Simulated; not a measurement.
An input:

Input:
```yaml
crystal:
  lattice:
    - [3.5881240848, -2.0153791557, 0.0]
    - [3.5881240848, 2.0153791557, 0.0]
    - [0.0, 0.0, 8.5181280936]
  atoms:
    - { symbol: Br, position: [0.1546577141, 0.8453422859, 0.8799563233] }
    - { symbol: Br, position: [0.3453422858, 0.6546577141, 0.3799563233] }
    - { symbol: Br, position: [0.6546577142, 0.3453422858, 0.6200436767] }
    - { symbol: Br, position: [0.8453422859, 0.1546577142, 0.1200436767] }
kpoints:
  mp_grid: { grid: [8, 8, 4] }
basis: { xc_grid: 2 }
hamiltonian:
  xc: pbesol
  pseudopotentials: { paw: { folder: ./paw }, kind: paw }
scf:
  occupations: { method: gaussian, width: 0.01 }
relax:
  f_tol: 0.01
  max_steps: 60
  cell: { stress_tol: 0.008 }
output: { eigenvalues: true }
```

**Question.** How many symmetry operations and irreducible k-points will the run report?

**Answer.** 8 operations, 63 of 256 k-points.

**Question.** With a cutoff of 420 eV, how many plane waves at Γ?

**Answer.** 2397.

It took very roughly 40 core-seconds on shared server cores.

Space group Cmce (molecular I2 type). Symmetry was held in the PBEsol relaxation. The substance is a gas or liquid at ambient conditions; this is its low-temperature solid. A crystal of weakly bound units computed without a dispersion correction: the cell and the soft elastic constants depend strongly on that.

Potentials: the earlier of the program's two PAW sets. The files were generated under PBE; for other functionals the program regenerates the frozen cores, and for LDA and PBEsol the local potential too.

The program is a plane-wave DFT code.
